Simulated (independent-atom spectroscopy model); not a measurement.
## Li₂Al₂CrSbO₈: ion backscattering

Material: Li₂Al₂CrSbO₈, density 4.37 g/cm³ (from a DFT-relaxed cell). Calculated for a thin film: kinematic factor at the mean atomic weight, Rutherford cross section in the laboratory frame with L'Ecuyer screening, area = atoms × cross section. Energy loss, isotope splitting and nuclear resonances are left out, resolution is ideal, and atoms about as light as the ion give no peak.

Input settings:

```yaml
task: "rbs"
elements: ["Li", "Al", "Cr", "Sb", "O"]
counts: [2, 2, 1, 1, 8]
density: 4.37   # g/cm^3
ion: "He"
ion_energy: 2.0   # MeV
scattering_angle: 160   # deg
```

Conditions: 2 MeV ⁴He ions, scattering angle 160°.

| energy (keV) | assignment | relative intensity | kinematic factor | cross section (b/sr) |
| --- | --- | --- | --- | --- |
| 155 | Li | 0.32 | 0.0773 | 0.00575 |
| 742 | O | 17.6 | 0.3708 | 0.0780 |
| 1120 | Al | 12.6 | 0.5600 | 0.223 |
| 1483 | Cr | 22.1 | 0.7414 | 0.782 |
| 1760 | Sb | 100.0 | 0.8802 | 3.54 |
